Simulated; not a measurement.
# From a trial cell to the properties of AcRuSi in the BaPtSb-type structure

Computed with an electronic-structure code (plane waves, PAW, 600 eV cutoff): PBEsol, scalar-relativistic, no spin polarisation, 8×8×8 k-mesh, Gaussian smearing of 0.05 eV; PAW files: the program's generated set soft_2.

This is a trial structure made by placing the elements on a prototype's sites, so it needn't be the stable form.

Starting cell:

```
Ac Ru Si
1.0
     4.51647    0.00000    0.00000
    -2.25824    3.91138    0.00000
     0.00000    0.00000    4.86404
Ac Ru Si
1 1 1
Cartesian
  0.0000 0.0000 0.0000
  2.2582 1.3038 2.4320
  0.0000 2.6076 2.4320
```

The first steps of the search for zero pressure:

| run | level | k-mesh | kind | V (Å³/atom) | P (GPa) | gap on the mesh (eV) |
| --- | --- | --- | --- | --- | --- | --- |
| 1 | PBEsol | 6×6×4 | fixed cell | 28.64 | -15.7 | metal |
| 2 | PBEsol | 6×6×4 | shape and atoms relaxed, volume fixed | 28.64 | -14.8 | metal |

(1) At which volume does PBEsol reach zero pressure?

Answer:

(1) 22.53 Å³/atom, about 21.3 % under the start.

The steps that followed:

| run | level | k-mesh | kind | V (Å³/atom) | P (GPa) | E − E(final) (meV/atom) | gap on the mesh (eV) |
| --- | --- | --- | --- | --- | --- | --- | --- |
| 3 | PBEsol | 6×6×4 | shape and atoms relaxed, volume fixed | 27.21 | -12.9 | – | metal |
| 4 | PBEsol | 6×6×4 | shape and atoms relaxed, volume fixed | 25.85 | -10.4 | – | metal |
| 5 | PBEsol | 6×6×4 | shape and atoms relaxed, volume fixed | 24.56 | -7.2 | – | metal |
| 6 | PBEsol | 6×6×4 | shape and atoms relaxed, volume fixed | 23.33 | -3.2 | – | metal |
| 7 | PBEsol | 6×6×4 | shape and atoms relaxed, volume fixed | 22.53 | 0.2 | – | metal |
| 8 | PBEsol | 8×8×8 | shape and atoms relaxed, volume fixed | 22.53 | 0.0 | 0.0 | metal |

The cell is relaxed to zero pressure at this level.

The final structure (symmetry read at 0.01 Å). The structure is hexagonal, space group P-6m2 (No. 187). The conventional cell has a = 4.132 Å, b = 4.132 Å, c = 4.573 Å, α = 90.00°, β = 90.00°, γ = 120.00°. Around Ac (site symmetry -6m2) lie 6 Ru at 3.30 Å and 6 Si at 3.30 Å. Ru (site symmetry -6m2) is surrounded by 3 Si at 2.39 Å. Around Si (site symmetry -6m2) lie 3 Ru at 2.39 Å. (Shells end 15 % past the nearest neighbour.)

- At the final geometry the gap, band path included, is zero (metallic).
- The equation of state gives B0 = 96 GPa.
- Against the elements' standard states, run alike and uncorrected, the formation energy is -0.51 eV/atom.
- The runs in the table took roughly 8 core-minutes.

**What lies behind the numbers.**

The calculation's cell holds 41 valence electrons, an odd number. Without magnetic order each band takes two, so one stays part-filled and the crystal must be a metal. (Only strong correlation, outside this picture, could make a Mott insulator of it.)

No spin–orbit coupling, a notable omission for heavy elements. Spin polarisation wasn't tried.
